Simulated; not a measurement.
A starting guess for KI:

```
CELL_PARAMETERS angstrom
      0.00000     3.52455     3.52455
      3.52455     0.00000     3.52455
      3.52455     3.52455     0.00000
ATOMIC_POSITIONS crystal
  K  0.00000 0.00000 0.00000
  I  0.50000 0.50000 0.50000
```

What pressure does plane-wave PAW PBEsol find here?

-0.2 GPa.

Cell and atoms are relaxed under the start's symmetry. What changes?

The volume shrinks by 1.8 % and the energy changes by -1 meV/atom; space group Fm-3m. Structure at the end of this first relaxation, on a coarse k-mesh:
```
CELL_PARAMETERS angstrom
      0.00000     3.50299     3.50299
      3.50299     0.00000     3.50299
      3.50299     3.50299     0.00000
ATOMIC_POSITIONS crystal
  K  0.00000 0.00000 0.00000
  I  0.50000 0.50000 0.50000
```

The PBEsol relaxation kept the symmetry of its start. Spin–orbit coupling is left out wherever it is not named.

Potentials: the later of the program's two PAW sets.
